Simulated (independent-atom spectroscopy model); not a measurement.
CoRhS₄: ion backscattering

Material: CoRhS₄, density 5.342 g/cm³ (from a DFT-relaxed cell). Calculated for a thin film: kinematic factor at the mean atomic weight, Rutherford cross section in the laboratory frame with L'Ecuyer screening, area = atoms × cross section. Energy loss, isotope splitting and nuclear resonances are left out, resolution is ideal, and atoms about as light as the ion give no peak.

Conditions: 0.3 MeV ¹H ions, scattering angle 120°.

| energy (keV) | assignment | relative intensity | kinematic factor | cross section (b/sr) |
| --- | --- | --- | --- | --- |
| 273.0 | S | 51.5 | 0.9100 | 6.50 |
| 285.0 | Co | 36.5 | 0.9500 | 18.4 |
| 291.3 | Rh | 100.0 | 0.9711 | 50.5 |
